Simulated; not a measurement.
YCo$_{3}$B$_{2}$:
```cif
data_B2Co3Y
_chemical_formula_sum 'Y1 Co3 B2'
_space_group_name_H-M_alt 'P6/mmm'
_space_group_IT_number 191
_space_group_name_Hall '-P 6 2'
_cell_length_a 5.01344
_cell_length_b 5.01344
_cell_length_c 3.00016
_cell_angle_alpha 90.000
_cell_angle_beta 90.000
_cell_angle_gamma 120.000
loop_
_atom_site_label
_atom_site_type_symbol
_atom_site_symmetry_multiplicity
_atom_site_Wyckoff_symbol
_atom_site_fract_x
_atom_site_fract_y
_atom_site_fract_z
_atom_site_occupancy
Y1 Y 1 a 0.00000 0.00000 0.00000 1
Co1 Co 3 g 0.50000 0.50000 0.50000 1
B1 B 2 c 0.33333 0.66667 0.00000 1
```

Relaxed with PBE.

### Question
Decompose the optical modes at the zone centre into irreducible representations, and say which are infrared and Raman allowed.

### Answer
Point group 6/mmm: Γ_opt = 2A2u + B1g + B1u + B2u + 3E1u + E2g + E2u. Infrared: A2u, E1u. Raman: E2g.

### Question
Assign frequencies (DFPT, the unnamed program at the PBE level (PAW)).

### Answer
A2u 162, E1u 171, B1u 189, E2u 203, E1u 254, B2u 360, E1u 364, E2g 482, A2u 532, B1g 589 cm⁻¹.

Subscripts of B labels follow the axes of the standard setting.

The first step of the workflow began from a Materials Project structure, measured or hypothetical; the Crystallography Open Database files this formula in space group No. 191, but the cells were not matched. Whether it is the stable phase at ambient conditions was not checked. Symmetry was held in the PBE relaxation; of distortions, only those at the zone centre were tested. The workflow began spin-polarised and lost its moments. As this level gives no gap, phonon frequencies hold no LO–TO term and depend on the k-mesh and smearing (Fermi–Dirac, 0.1 eV here).

Potentials: the later of the program's two PAW sets.
